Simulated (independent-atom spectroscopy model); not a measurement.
# Microprobe k-ratios of NdNiC₂

Material: NdNiC₂, density 7.135 g/cm³ (from a DFT-relaxed cell). k-ratios are calculated against notional pure-element standards by Monte Carlo with 8000 tracks; absorption is included, secondary fluorescence is not, and H to Be give no line. Absorption of lines under 1 keV comes from tables that are poor there, so their k-ratios are uncertain by tens of per cent; lines near an edge of the matrix are ill-defined too.

Beam 20 keV at normal incidence, take-off angle 52.5°.

```tsv
line	mass share (%)	k-ratio	k / mass fraction	escaping fraction	mean depth (nm)
Nd Lα	63.6	0.582	0.92	0.94	330
Ni Kα	25.9	0.261	1.01	0.92	300
C Kα	10.6	0.0594	0.56	0.15	430
```

Run: 2.7 s of CPU time on 1 thread of Intel(R) Xeon(R) Processor @ 2.60GHz (shared host), peak memory 0.87 GiB. The time includes the standards where they had not yet been cached.
